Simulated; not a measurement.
# Ba$_{2}$ZnAs$_{2}$ in the program, vacancy hop by nudged elastic band

Run with:

```bash
dft run input.yaml --threads 4 --pin off --max-ram 8192MiB --backend cpu --events-out ev --progress --plain --runs-dir out
```

The input file (plane waves):

```yaml
crystal:
  lattice:
    - [0.0, 0.0, 13.075064]
    - [6.695948, -3.437177, 3.268766]
    - [6.695948, 3.437177, -3.268766]
  atoms:
    - { symbol: Ba, position: [0.15016557, 0.05559314, 0.66430626] }
    - { symbol: Ba, position: [0.34907274, 0.94435489, 0.33745747] }
    - { symbol: Ba, position: [0.40221348, 0.33719126, 0.94166473] }
    - { symbol: As, position: [0.14812769, 0.81477754, 0.40711706] }
    - { symbol: As, position: [0.35103337, 0.19133066, 0.60056319] }
    - { symbol: As, position: [0.1047328, 0.40309565, 0.81293863] }
    - { symbol: As, position: [0.39690002, 0.59501094, 0.19112794] }
    - { symbol: Zn, position: [0.12399712, 0.50277148, 0.49794818] }
    - { symbol: Zn, position: [0.37343889, 0.49740968, 0.49982475] }
    - { symbol: Ba, position: [0.65579488, 0.04978377, 0.67040508] }
    - { symbol: Ba, position: [0.84955601, 0.94422297, 0.33614585] }
    - { symbol: Ba, position: [0.59816808, 0.66247547, 0.05089616] }
    - { symbol: Ba, position: [0.90096947, 0.33512953, 0.94554364] }
    - { symbol: As, position: [0.64665696, 0.81272036, 0.40282223] }
    - { symbol: As, position: [0.85282276, 0.19143825, 0.59541947] }
    - { symbol: As, position: [0.59876358, 0.4108229, 0.80726347] }
    - { symbol: As, position: [0.89906933, 0.5942624, 0.19388945] }
    - { symbol: Zn, position: [0.62505765, 0.49837523, 0.50036516] }
    - { symbol: Zn, position: [0.87283676, 0.50083985, 0.49584917] }
kpoints:
  mp_grid: { grid: [2, 2, 2] }
magnetization:
  spin_polarized: false
scf:
  occupations: { method: cold, width: 0.15 }
hamiltonian:
  pseudopotentials: { kind: paw }
  xc: pbe
basis:
  ecutwfc: 420
neb:
  images: 5
  relax_end_points: true
  climbing: true
  f_tol: 0.05
  max_iterations: 40
  order_check: false
  final_atoms:
    - { symbol: Ba, position: [0.15016557, 0.05559314, 0.66430626] }
    - { symbol: Ba, position: [0.34907274, 0.94435489, 0.33745747] }
    - { symbol: Ba, position: [0.40221348, 0.33719126, 0.94166473] }
    - { symbol: As, position: [0.14812769, 0.81477754, 0.40711706] }
    - { symbol: As, position: [0.35103337, 0.19133066, 0.60056319] }
    - { symbol: As, position: [0.1047328, 0.40309565, 0.81293863] }
    - { symbol: As, position: [0.39690002, 0.59501094, 0.19112794] }
    - { symbol: Zn, position: [0.12399712, 0.50277148, 0.49794818] }
    - { symbol: Zn, position: [0.37343889, 0.49740968, 0.49982475] }
    - { symbol: Ba, position: [1.09832911, -0.32918735, 1.0537521] }
    - { symbol: Ba, position: [0.84955601, 0.94422297, 0.33614585] }
    - { symbol: Ba, position: [0.59816808, 0.66247547, 0.05089616] }
    - { symbol: Ba, position: [0.90096947, 0.33512953, 0.94554364] }
    - { symbol: As, position: [0.64665696, 0.81272036, 0.40282223] }
    - { symbol: As, position: [0.85282276, 0.19143825, 0.59541947] }
    - { symbol: As, position: [0.59876358, 0.4108229, 0.80726347] }
    - { symbol: As, position: [0.89906933, 0.5942624, 0.19388945] }
    - { symbol: Zn, position: [0.62505765, 0.49837523, 0.50036516] }
    - { symbol: Zn, position: [0.87283676, 0.50083985, 0.49584917] }
```

Origin of the cell: a database entry, scaled a little.

The cell is 2×1×1 cells of Ba2ZnAs2 with one Ba taken out; atom 10 (Ba) hops into the empty site, 4.21 Å away before the end points are relaxed. All atoms were shaken by about 0.02 Å first.

Output (shortened):

```
Warning: neb: disabling space-group detection — the band's intermediate images generally break the endpoint symmetry, so no spatial operation reduces the k-mesh or symmetrises the density, ex […]
Pseudopotentials: kind: paw
Pseudopotential: Ba, paw, valence charge 10, recommended cutoff 420 eV (normal), Ba.paw
Pseudopotential: As, paw, valence charge 15, recommended cutoff 420 eV (normal), As.paw
Pseudopotential: Zn, paw, valence charge 12, recommended cutoff 420 eV (normal), Zn.paw
Functional definition: PBE
  exchange = pbe_x(kappa = kappa, mu = beta*pi^2/3)
  correlation = pbe_c(beta = beta)
parallel-image band execution: 4 concurrent image workers
NEB image 0
Crystal: 19 atoms, lattice volume = 601.849 Å³
Basis set: ecut = 420 eV, 11769 PW (Γ), exchange–correlation on 180×120×120 points (8 copies of the dense FFT grid, shifted against one another)
[… 9 lines left out …]
Initial density: superposition of atomic densities (neutral atoms: chi_scale 0, normalization atom), corrected by the library's trained network
Functional: x = pbe(κ = 0.804, μ = 0.219515), c = pbe(β = 0.066725)
SCF iter   1: F=—  HF=-93787.590582 eV  Δρ=1.59e-3  dr2=3.03e-2
SCF iter   2: F=—  HF=-93787.585993 eV  S|Δr|=    0.00e0  Δρ=8.15e-4  dr2=3.98e-3
SCF iter   3: F=—  HF=-93787.585927 eV  S|Δr|=    0.00e0  Δρ=5.89e-4  dr2=1.78e-3
[… 4 lines left out …]
SCF iter   8: F=—  HF=-93787.585259 eV  S|Δr|=    0.00e0  Δρ=7.85e-6  dr2=6.01e-7
SCF iter   9: F=—  HF=-93787.585259 eV  S|Δr|=    0.00e0  Δρ=2.55e-6  dr2=1.18e-7
SCF iter  10: F=-93787.585259 eV  HF=-93787.585259 eV  S|Δr|=    0.00e0  Δρ=1.05e-6  dr2=2.36e-8
NEB iter   1: max|band force component| = 1.850e0 eV/Å  barrier→ = 1.8352 eV  barrier← = 1.8352 eV  Δτ_max = 0.2000 Å  (73 SCF iters)
NEB iter   2: max|band force component| = 4.093e-1 eV/Å  barrier→ = 1.0290 eV  barrier← = 1.0290 eV  CI = image 3  Δτ_max = 0.0996 Å  (56 SCF iters)
NEB iter   3: max|band force component| = 2.931e-1 eV/Å  barrier→ = 0.9081 eV  barrier← = 0.9081 eV  CI = image 3  Δτ_max = 0.0550 Å  (51 SCF iters)
NEB iter   4: max|band force component| = 6.457e-2 eV/Å  barrier→ = 0.8705 eV  barrier← = 0.8704 eV  CI = image 3  Δτ_max = 0.0645 Å  (47 SCF iters)
NEB iter   5: max|band force component| = 5.313e-2 eV/Å  barrier→ = 0.8614 eV  barrier← = 0.8613 eV  CI = image 3  Δτ_max = 0.0852 Å  (44 SCF iters)
NEB iter   6: max|band force component| = 2.541e-2 eV/Å  barrier→ = 0.8588 eV  barrier← = 0.8588 eV  CI = image 3  Δτ_max = 0.0000 Å  (44 SCF iters)
--- NEB band (7 images, 6 band iterations, 315 SCF iterations, 136 more in tests of the images' electronic states and relaxations of end points) ---
  forward barrier  = 0.858775 eV
  backward barrier = 0.858762 eV
  lagrangian_above_aufbau_ev (what the smearing adds, to first order; not taken off the barriers): saddle image +0.005416 eV, end points +0.007262 and +0.007252 eV
  climbing image's point = of an order that was not read
  energies are F+E_penalty+E_count in eV, relative to image 0
  image     s (Å)  Δ vs image 0  max|band force component| (eV/Å)
      0    0.0000      0.000000                                 —
      1    0.8068      0.222520                          2.541e-2
      2    1.6136      0.719481                          2.382e-2
  *   3    2.4203      0.858775                          1.527e-2
      4    3.2267      0.720871                          2.336e-2
      5    4.0331      0.224730                          2.534e-2
      6    4.8394      0.000013                                 —
```

The converged band:

```json
{"image": "0", "path over all atoms (Å)": "0.00", "ΔF (eV)": "0.000", "Ba x": "4.97", "y": "2.14", "z (Å)": "6.61"}
{"image": "1", "path over all atoms (Å)": "0.81", "ΔF (eV)": "0.223", "Ba x": "4.92", "y": "2.49", "z (Å)": "7.01"}
{"image": "2", "path over all atoms (Å)": "1.61", "ΔF (eV)": "0.719", "Ba x": "4.88", "y": "2.95", "z (Å)": "7.58"}
{"image": "3", "path over all atoms (Å)": "2.42", "ΔF (eV)": "0.859", "Ba x": "4.90", "y": "3.43", "z (Å)": "8.17"}
{"image": "4", "path over all atoms (Å)": "3.23", "ΔF (eV)": "0.721", "Ba x": "4.88", "y": "3.91", "z (Å)": "8.76"}
{"image": "5", "path over all atoms (Å)": "4.03", "ΔF (eV)": "0.225", "Ba x": "4.92", "y": "4.38", "z (Å)": "9.33"}
{"image": "6", "path over all atoms (Å)": "4.84", "ΔF (eV)": "0.000", "Ba x": "4.97", "y": "4.73", "z (Å)": "9.73"}
```

Highest image (3), forces in eV/Å:

```xyz
19
Lattice="0.000 0.000 13.075 6.696 -3.437 3.269 6.696 3.437 -3.269" Properties=species:S:1:pos:R:3:forces:R:3 pbc="T T T" image=3
Ba    4.947    2.189   -0.061   -0.004    0.002    0.003
Ba    8.596   -2.003    6.564    0.009    0.005   -0.001
Ba    8.596    2.000    3.239    0.009   -0.005    0.001
As    7.985   -1.495    3.251   -0.006   -0.015    0.000
As    5.275    1.483    3.148    0.003   -0.014    0.009
As    8.366    1.330   -0.015    0.002   -0.007   -0.002
As    5.275   -1.486    6.655    0.003    0.014   -0.009
Zn    6.513   -0.139    1.744    0.002    0.005    0.002
Zn    6.214   -0.002    4.902   -0.012    0.000    0.000
Ba    4.897    3.435    8.169   -0.002    0.000    0.000
Ba    8.620   -2.120   13.116   -0.004    0.002    0.000
Ba    4.947   -2.192    9.865   -0.004   -0.002   -0.003
Ba    8.620    2.117    9.762   -0.005   -0.002    0.000
As    8.366   -1.333    9.819    0.003    0.007    0.002
As    5.248    1.098   10.024    0.010    0.006   -0.006
As    7.985    1.492    6.552   -0.006    0.015    0.001
As    5.248   -1.101   12.854    0.011   -0.006    0.006
Zn    6.514    0.135    8.060    0.002   -0.006   -0.002
Zn    6.990   -0.002   11.439   -0.010    0.000    0.000
```

Barrier of this path: 0.86 eV forwards, 0.86 eV backwards, after 6 band iterations.

Caveats: the k mesh is coarse if the cell is a metal; a small cell with a neutral vacancy and no spin, whose shape can make like sites unlike; the cell is held at a rescaled volume, and strain moves barriers; the hop was drawn among near neighbours and need not be the easiest path; few images and a loose tolerance, and neither the top nor the ends were tested for their order; another atom moves far along the path.

The run took 15 min on 4 threads of Arm Neoverse V1 (shared host), peak memory 4.5 GiB, from the program's own first density.
